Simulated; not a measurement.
KNbO3 in space group R3m (No. 160; K on 3a, Nb on 3a, O on 9b) at seven volumes, DFT-PBEsol with PAW potentials, shape and atoms relaxed at each. One row is withheld.

| V (Å³/atom) | P (GPa) |
|---|---|
| 11.687 | ? |
| 12.072 | 10.72 |
| 12.458 | 4.61 |
| 12.843 | 0.00 |
| 13.228 | -3.39 |
| 13.613 | -5.87 |
| 13.999 | -7.67 |

Problem. Fit the shown pressures and predict the withheld one.

Solution. P = (3/2)B₀(x^(7/2) − x^(5/2))[1 + (3/4)(B′ − 4)(x − 1)] with x = (V₀/V)^(2/3). Least squares on the six rows gives V₀ = 12.845 Å³/atom, B₀ = 132 GPa, B′ = 8.82. At V = 11.687, x = 1.0650 and P = 18.61 GPa. The run itself gave 18.50 GPa.

This is a known low-temperature phase of the composition, computed here at zero pressure and temperature. The cell was relaxed with PBEsol under the symmetry of its start; of distortions, only those at the zone centre were tested. The run is not spin-polarised.

Potentials: the later of the program's two PAW sets.
